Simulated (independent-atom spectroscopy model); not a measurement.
Angle-resolved photoemission from 5.7 nm Sc on Si

Model calculation of the angle-resolved photoelectron peak ratio of a uniform film on a substrate, with effective attenuation lengths from TPP-2M inelastic mean free paths (nominal band gaps) corrected for elastic scattering by the single-scattering albedo, Dirac-Hartree-Slater cross sections, magic-angle geometry in the dipole approximation. Angles are from the surface normal. Film Sc (2.66 g/cm³) on Si (2.33 g/cm³), photon energy 9251.7 eV, peaks Sc 1s (film) and Si 1s (substrate).

Attenuation lengths: 9.02 nm for the film peak in the film, 13.3 nm for the substrate peak in the film and 12.1 nm in the substrate.

The ratio is R = R∞·[1 − exp(−d/(L_f cos θ))]/exp(−d/(L_s cos θ)), with L_f and L_s the first two lengths and R∞ = 2.437 the ratio of the bulk signals, which holds the third.

| emission angle (°) | film/substrate ratio |
| --- | --- |
| 0 | 1.75 |
| 10 | 1.78 |
| 20 | 1.88 |
| 30 | 2.07 |
| 40 | 2.39 |
| 45 | 2.64 |
| 50 | 2.97 |
| 55 | 3.43 |
